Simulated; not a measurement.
A run. Input:

Input:
```yaml
crystal:
  lattice:
    - [8.4559548758, 0.0, 0.0]
    - [-4.2279774379, 7.3230717357, 0.0]
    - [0.0, 0.0, 6.0964345526]
  atoms:
    - { symbol: Zr, position: [0.3333333333, 0.6666666667, 0.5] }
    - { symbol: Zr, position: [0.6666666667, 0.3333333333, 0.5] }
    - { symbol: Zr, position: [0.6666666667, 0.3333333333, 0.0] }
    - { symbol: Zr, position: [0.3333333333, 0.6666666667, 0.0] }
    - { symbol: Zr, position: [0.7498472599, 0.0, 0.25] }
    - { symbol: Zr, position: [0.2501527401, 0.0, 0.75] }
    - { symbol: Zr, position: [0.7498472599, 0.7498472599, 0.75] }
    - { symbol: Zr, position: [0.2501527401, 0.2501527401, 0.25] }
    - { symbol: Zr, position: [0.0, 0.7498472599, 0.25] }
    - { symbol: Zr, position: [0.0, 0.2501527401, 0.75] }
    - { symbol: Sb, position: [0.3982675371, 0.0, 0.25] }
    - { symbol: Sb, position: [0.6017324629, 0.0, 0.75] }
    - { symbol: Sb, position: [0.3982675371, 0.3982675371, 0.75] }
    - { symbol: Sb, position: [0.6017324629, 0.6017324629, 0.25] }
    - { symbol: Sb, position: [0.0, 0.3982675371, 0.25] }
    - { symbol: Sb, position: [0.0, 0.6017324629, 0.75] }
    - { symbol: S, position: [0.0, 0.0, 0.5] }
    - { symbol: S, position: [0.0, 0.0, 0.0] }
kpoints:
  mp_grid: { grid: [6, 6, 7] }
  band_path:
    path:
      - [[0.0, 0.0, 0.0], [0.5, 0.0, 0.0], [0.3333333333, 0.3333333333, 0.0], [0.0, 0.0, 0.0], [0.0, 0.0, 0.5], [0.5, 0.0, 0.5], [0.3333333333, 0.3333333333, 0.5], [0.0, 0.0, 0.5]]  # Γ-M-K-Γ-A-L-H-A
      - [[0.5, 0.0, 0.5], [0.5, 0.0, 0.0]]  # L-M
      - [[0.3333333333, 0.3333333333, 0.5], [0.3333333333, 0.3333333333, 0.0]]  # H-K
    npoints: 7
hamiltonian:
  xc: r2scan
  pseudopotentials: { kind: paw }
scf:
  n_extra_bands: 36
  convergence: { dr2_threshold: 0.0000000001 }
  occupations: { method: gaussian, width: 0.05 }
checkpoint: { write: metal.run }
output:
  forces: true
  stress: true
  eigenvalues: true
  cutoff_correction: 700 eV
  dos:
    e_range: [-15.0, 12.0]
    de: 0.05
    nscf_kmesh: { grid: [9, 9, 10] }
    projected: { site_lists: { cell: [S, Sb, Zr] } }
```

Output (shortened):

```
Pseudopotential: Zr, paw, valence charge 12
Pseudopotential: Sb, paw, valence charge 15
Pseudopotential: S, paw, valence charge 6
Functional definition: r2SCAN
Crystal: 18 atoms, lattice volume = 377.513 Å³
Basis set: ecut = 500 eV, 9551 PW (Γ), exchange–correlation on 256×256×180 points (64 copies of the dense FFT grid, shifted against one another)
Bands: 147, of which v1, the nominal top of the filled ones, is band 111 counted from 1 (110 counted from 0)
Symmetry: 24 space group operations
Space group: P63/mcm (ITA 193), of the structure as read, at distance tolerance 7.2e-5 Å
k-points: 28 of 252
SCF iter   1: F=—  HF=-82775.514701 eV  |F-HF|=—  |Δ(HF+E_count)|=         —  Δρ=7.99e-3  dr2=6.97e-1  dr2_τ=1.12e-1  ethr=1.77e-3  ⟨swp⟩=6.0  Hψ=17080  notcnv=0  defer=26
preconditioner: auto → Kerker (q_TF=auto, 2.497 Å⁻¹)
SCF iter   2: F=—  HF=-82775.913194 eV  |F-HF|=—  |Δ(HF+E_count)|=   3.98e-1  Δρ=4.90e-3  dr2=2.26e-1  dr2_τ=4.07e-3  ethr=3.14e-4  ⟨swp⟩=2.0  Hψ=6099  notcnv=0  defer=803
SCF iter   3: F=—  HF=-82775.887232 eV  |F-HF|=—  |Δ(HF+E_count)|=   2.60e-2  Δρ=1.16e-3  dr2=1.49e-2  dr2_τ=2.36e-3  ethr=1.02e-4  ⟨swp⟩=2.0  Hψ=4666  notcnv=0  defer=803
SCF iter   4: F=—  HF=-82775.887429 eV  |F-HF|=—  |Δ(HF+E_count)|=   1.97e-4  Δρ=5.80e-4  dr2=2.92e-3  dr2_τ=7.84e-5  ethr=6.70e-6  ⟨swp⟩=2.0  Hψ=4873  notcnv=0  defer=803
SCF iter   5: F=—  HF=-82775.887518 eV  |F-HF|=—  |Δ(HF+E_count)|=   8.87e-5  Δρ=1.53e-4  dr2=4.03e-4  dr2_τ=2.81e-5  ethr=1.32e-6  ⟨swp⟩=2.0  Hψ=4807  notcnv=0  defer=803
SCF iter   6: F=—  HF=-82775.887509 eV  |F-HF|=—  |Δ(HF+E_count)|=   9.43e-6  Δρ=5.82e-5  dr2=1.30e-5  dr2_τ=9.30e-7  ethr=1.81e-7  ⟨swp⟩=2.0  Hψ=4883  notcnv=0  defer=803
SCF iter   7: F=—  HF=-82775.887732 eV  |F-HF|=—  |Δ(HF+E_count)|=   2.24e-4  Δρ=1.51e-5  dr2=9.67e-7  dr2_τ=1.42e-8  ethr=5.87e-9  ⟨swp⟩=2.0  Hψ=5759  notcnv=0  defer=803
SCF iter   8: F=—  HF=-82775.887733 eV  |F-HF|=—  |Δ(HF+E_count)|=   8.75e-7  Δρ=2.82e-6  dr2=2.84e-8  dr2_τ=2.29e-9  ethr=4.36e-10  ⟨swp⟩=2.0  Hψ=5450  notcnv=0  defer=803
SCF iter  11: F=-82775.887733 eV  HF=-82775.887733 eV  |F-HF|=0.00e0  |Δ(HF+E_count)|=  1.16e-10  Δρ=5.86e-8  dr2=1.64e-11  dr2_τ=1.95e-12  ethr=1.00e-12  ⟨swp⟩=10.3  Hψ=19372  notcnv=0
SCF 1 converged in 11 iterations: F = -82775.887733 eV  dr2 = 1.64e-11
NSCF: frozen V_eff on 66 k-points
NSCF: frozen V_eff on 72 k-points
SCF converged after 11 iterations
Free energy (F): -82775.887733 eV
Harris-Foulkes:  -82775.887733 eV  (|F-HF|=0.00e0)
Internal energy: -82775.877875 eV  (E = F + TS)
E sigma→0 (E₀):  -82775.882804 eV
Entropy (-TS):   -0.009859 eV (-0.548 meV/atom)
Estimated correction to a cutoff of 700 eV: -0.029027 eV
Fermi energy:    15.279114 eV
--- Per-component energies (eV) ---
  E_band       = -1557.010190
  E_kinetic    = 4804.615691
  E_local      = -14216.997426  (includes V_loc(G=0)·N_el)
  E_nonlocal   = 3043.867282
  E_hartree    = 5730.815431
  E_xc         = -2518.459613
  E_vxc        = -2934.902319  (∫ρ·V_xc dr)
  E_paw        = -58557.391068  (= ΣΔE_a)
  E_vpaw       = -3889.440799  (= ΣTr[D̂ρ^β])
  E_aug_tail   = 0.000100  (compensation charges beyond the density's cutoff)
  E_vtau       = 174.216384  (kinetic-family band-sum trace: ∫τ·v_τ [+ j·A + Jᵃ·Aᵃ] dr)
  E_ewald      = -21063.497543
  E_core_change = 1.169272  (= ΣΔE_core)
  E_smearing   = -0.009859  (= −TS)
  E_closure    =  0.000000  (closes the sum)
  Σ components = -82775.887733   (vs F -82775.887733, Δ=0.00e0)
  [band-id]    e_kinetic+e_local+e_nonlocal+2·e_hartree+e_vxc+e_vpaw+e_augmentation_tail+e_vtau = -1557.010226   (vs E_band -1557.010190, Δ=-3.56e-5)
--- Forces (eV/Å), atoms counted from 1 ---
  atom   1  Zr     0.00000000     0.00000000     0.00000000
  atom   2  Zr     0.00000000     0.00000000     0.00000000
  atom   3  Zr     0.00000000     0.00000000     0.00000000
  atom   4  Zr     0.00000000     0.00000000     0.00000000
  atom   5  Zr    -0.00002100     0.00000000     0.00000000
  atom   6  Zr     0.00002100     0.00000000     0.00000000
  atom   7  Zr    -0.00001050    -0.00001819     0.00000000
  atom   8  Zr     0.00001050     0.00001819     0.00000000
  atom   9  Zr     0.00001050    -0.00001819     0.00000000
  atom  10  Zr    -0.00001050     0.00001819     0.00000000
  atom  11  Sb    -0.00030883     0.00000000     0.00000000
  atom  12  Sb     0.00030883     0.00000000     0.00000000
  atom  13  Sb    -0.00015442    -0.00026746     0.00000000
  atom  14  Sb     0.00015442     0.00026746     0.00000000
  atom  15  Sb     0.00015442    -0.00026746     0.00000000
  atom  16  Sb    -0.00015442     0.00026746     0.00000000
  atom  17  S      0.00000000     0.00000000     0.00000000
  atom  18  S      0.00000000     0.00000000     0.00000000
  max |Σ_I F_I| component: 1.57e-18 eV/Å
--- Stress (GPa, compression-positive) ---
        0.002178       0.000000       0.000000
        0.000000       0.002178       0.000000
        0.000000       0.000000      -0.000629
  P = ⅓ Tr σ = 0.0012 GPa (0.012 kbar)
--- Band table (eV; the first three rows and the last of 28) ---
  k-point 0: bands = ["-35.9951", "-35.9813", "-35.9813", "-35.9768", "-35.9727", "-35.9727", "-35.5247", "-35.5246", "-35.4321", "-35.4321", "-14.8234", "-14.8234", "-14.8169", "-14.8169", "-14.8140", "-14.8140", "-14.8022", "-14.8017", "-14.7956", …
  k-point 1: bands = ["-35.9942", "-35.9808", "-35.9808", "-35.9777", "-35.9732", "-35.9732", "-35.5201", "-35.5201", "-35.4368", "-35.4368", "-14.8243", "-14.8243", "-14.8167", "-14.8167", "-14.8158", "-14.8158", "-14.8053", "-14.8036", "-14.7936", …
  k-point 2: bands = ["-35.9916", "-35.9802", "-35.9796", "-35.9796", "-35.9743", "-35.9743", "-35.5074", "-35.5074", "-35.4497", "-35.4497", "-14.8256", "-14.8256", "-14.8205", "-14.8205", "-14.8145", "-14.8145", "-14.8091", "-14.8075", "-14.7976", …
  k-point 27: bands = ["-35.9874", "-35.9835", "-35.9782", "-35.9782", "-35.9762", "-35.9762", "-35.4889", "-35.4889", "-35.4684", "-35.4684", "-14.8217", "-14.8217", "-14.8206", "-14.8206", "-14.8198", "-14.8172", "-14.8123", "-14.8063", "-14.7989", …
```

Cost: about 18 core-minutes (a rough figure) on shared cores.

Space group P6_3/mcm. The first step of the workflow began from a Materials Project structure, measured or hypothetical; the Crystallography Open Database copy checked does not list it. Its standing as an ambient phase is unchecked. Symmetry was held in the r²SCAN relaxation; its stability against distortions is not shown here. The run is not spin-polarised. Scalar-relativistic: spin–orbit coupling is off unless named, which matters more the heavier the elements.

Potentials: the later of the program's two PAW sets.

The program is a plane-wave DFT code.
